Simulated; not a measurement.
MgO:
```
MgO
1.0
    0.00000     2.12698     2.12698
    2.12698     0.00000     2.12698
    2.12698     2.12698     0.00000
Mg O
1 1
Cartesian
  2.12698   2.12698   2.12698
  0.00000   0.00000   0.00000
```

Relaxed with PBE.

Problem. Give charges and volumes of the independent atoms from Bader basins, PBE in a plane-wave PAW code.

Solution. 

```tsv
atom	Bader charge (e)	Bader volume (Å³)
Mg1	+1.72	4.7
O2	-1.72	14.6
```

Space group Fm-3m (rock salt). The cell was relaxed with PBE under the symmetry of its start; phonons on a q-mesh show no instability.

Potentials: the later of the program's two PAW sets.
